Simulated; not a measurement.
# Sb: stiffness from a series of strains

```xyz
2
Lattice="2.1506 1.2416 3.7440 -2.1506 1.2416 3.7440 0.0000 -2.4833 3.7440" Properties=species:S:1:pos:R:3 pbc="T T T"
Sb    0.0000    0.0000    2.6242
Sb    0.0000    0.0000    8.6078
```

Atoms are numbered in the order listed.

Conventional cell: a = 4.301 Å, b = 4.301 Å, c = 11.232 Å, α = 90.00°, β = 90.00°, γ = 120.00°. Sb (atom 1) is surrounded by 3 Sb at 2.90 Å.

The structure is an experimental refinement, used without relaxation.

Spin–orbit coupling is left out, though it moves levels of the heavy atoms by tenths of an eV or more.

Computed with an electronic-structure code, DFT, PBEsol, all-electron LAPW, scalar-relativistic.

Sampling and basis: a Γ-centred 9×9×9 k mesh, Fermi–Dirac smearing of 0.05 eV, basis error target 0.5 meV/atom, no spin polarisation.

The strain is applied along the Cartesian axes of the cell as listed (the other components stay zero). Fractional coordinates are held (clamped ions).

σ is the change of stress from the unstrained cell, whose pressure is 0.43 GPa (positive in compression); in σ tension is positive, so slopes are stress–strain coefficients at that pressure. In a metal the k mesh adds noise.

Only quantities that a quadratic follows smoothly over the whole series are listed; rougher ones are left out.

```
εxx = εyy  σzz (GPa)  σxx (GPa)
  -0.0300      -3.17      -4.87
  -0.0200      -1.96      -3.12
   0.0000       0.00       0.00
   0.0100       0.78       1.41
   0.0200       1.47       2.71
   0.0300       2.07       3.89
```

Question: Fit the series and read off the stiffness at zero strain.

Answer: Least-squares fits y = p0 + p1 x + p2 x² to the rows give σzz (GPa): p1 = 86.8, p2 = -600; σxx (GPa): p1 = 146, p2 = -550. So C13 + C23 = 87 GPa and C11 + C12 = 146 GPa, for these axes.

Question: One run, at εxx = εyy = -0.0100, is withheld. Predict its row.

Answer: The fits give -0.94, -1.51; the run gave -0.90, -1.52.

Run times: 7 timed runs behind this (inputs of 2 atoms) took 19 to 59 s of wall time each (median 38 s), on one thread of various Arm Neoverse and Intel Xeon processors. Launch command: `dft run input.yaml --threads 1 --pin off --max-ram 3072MiB --backend cpu --events-out ev --progress --plain --runs-dir out`. The hosts were shared with other jobs. The program was a development build.
